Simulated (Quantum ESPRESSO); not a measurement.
# Where does Ge sit best among Si sites?

Calculated results; nothing here was measured. They come from pw.x of Quantum ESPRESSO 7.5, a plane-wave density functional program, with PseudoDojo standard norm-conserving files (v0.5 for PBE, v0.4.1 for LDA and PBEsol). The cells are made up: elements, strain and atom displacements were drawn at random, and nothing was relaxed. There is no spin polarisation, spin-orbit coupling or dispersion term.

The cell has 8 sites of a zincblende or diamond lattice. Sites 1 to 4 hold X X X X; sites 5 to 8 hold P Si Ge Ge. Cell vectors in Å: (5.617, -0.030, 0.043); (-0.030, 5.679, -0.009); (0.043, -0.009, 5.631). Settings: PBE, cutoff 1061 eV, 6 x 6 x 6 k mesh shifted by half a step, Fermi-Dirac smearing of 0.1 eV.

In each run one of the sites marked X holds Ge and the others hold Si; cell and positions stay the same. E is the free energy of the cell.

```
site of the guest  first shell  mean distance (Å)  E above the lowest (eV)  P (GPa)  force on the guest (eV/Å)
                1       Ge2PSi              2.522                    0.000    -1.69                      1.388
                2       Ge2PSi              2.378                    0.415    -1.12                      3.198
                3       Ge2PSi              2.430                    0.194    -1.37                      2.667
                4       Ge2PSi              2.463                    0.103    -1.52                      0.765
```

A rerun of one of these cells at 1347 eV and k mesh 8 x 8 x 8 moved values by no more than 0.006 eV in the cell's energy, 0.04 GPa in stress and 0.008 eV/Å in force.

## Reading the table

Site 1 is lowest, by 0.103 eV, over three times the rerun's bound. A straight line of energy against the mean distance has a slope of -2.9 ± 0.5 eV/Å, so the guest costs less on the roomier sites. The positions are random and not relaxed, so the differences hold for this frozen cell and are not site preferences of a real crystal.